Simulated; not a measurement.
EuAgSb:
```xyz
6
Lattice="4.7620 0.0000 0.0000 -2.3810 4.1240 0.0000 0.0000 0.0000 8.2788" Properties=species:S:1:pos:R:3 pbc="T T T"
Sb     0.0000     2.7494     2.0697
Sb     2.3810     1.3747     6.2091
Eu     0.0000     0.0000     0.0000
Eu     0.0000     0.0000     4.1394
Ag     0.0000     2.7494     6.2091
Ag     2.3810     1.3747     2.0697
```
Starting moments (μB, in the order of the atoms Sb Sb Eu Eu Ag Ag): -0.1 -0.1 7.1 7.1 0.0 0.0.

Relaxed with r²SCAN. Special points in fractions of this cell's reciprocal vectors: Γ (0.000, 0.000, 0.000); M (0.500, 0.000, 0.000); K (0.333, 0.333, 0.000); A (0.000, 0.000, 0.500); L (0.500, 0.000, 0.500); H (0.333, 0.333, 0.500).

**Question.** List the band energies nearest the Fermi level at these points for r²SCAN in a plane-wave PAW code.

**Answer.** In eV from the Fermi level; about four levels below and three above (degenerate sets whole), none deeper than 8.9 eV; points with the same levels are listed once.

| k | below | above |
|---|---|---|
| Γ ↑ | -0.31 -0.31 -0.30 -0.30 | 0.10 0.33 0.56 0.56 |
| M ↑ | -0.30 -0.30 -0.28 -0.25 -0.19 | 0.57 2.42 2.86 |
| K ↑ | -0.30 -0.30 -0.30 -0.28 -0.27 | 1.52 1.52 2.03 |
| A ↑ | -0.13 -0.13 -0.13 -0.13 | 0.79 0.79 1.75 1.75 1.75 1.75 |
| L ↑ | -0.26 -0.26 -0.26 -0.26 | 0.22 0.22 1.71 1.71 |
| H ↑ | -0.29 -0.29 -0.28 -0.28 | 0.62 0.62 2.71 2.71 |
| Γ ↓ | -1.13 -1.13 -0.94 -0.07 -0.07 | 0.74 0.85 1.47 |
| M ↓ | -2.55 -2.00 -1.91 -1.86 | 0.20 1.07 2.56 |
| K ↓ | -4.06 -2.70 -1.78 -1.78 | 2.02 2.02 2.53 2.53 |
| A ↓ | -0.70 -0.70 -0.70 -0.70 | 0.93 0.93 2.34 2.34 2.34 2.34 |
| L ↓ | -2.29 -2.29 -1.47 -1.47 | 0.68 0.68 1.91 1.91 |
| H ↓ | -3.42 -3.42 -1.44 -1.44 | 1.03 1.03 3.40 3.40 |

Space group P6_3/mmc. The workflow started from an entry of the Crystallography Open Database (COD). Whether it is the stable phase at ambient conditions was not checked. The cell was relaxed with r²SCAN under the symmetry of its start; whether a distortion lowers the energy is not shown. Magnetic state: ferromagnetic, not a proven ground state. Each Eu has a half-filled 4f shell (4f7) with all its spins parallel. No Hubbard U is applied. Scalar-relativistic: spin–orbit coupling is off unless named, which matters more the heavier the elements.

Potentials: the later of the program's two PAW sets.
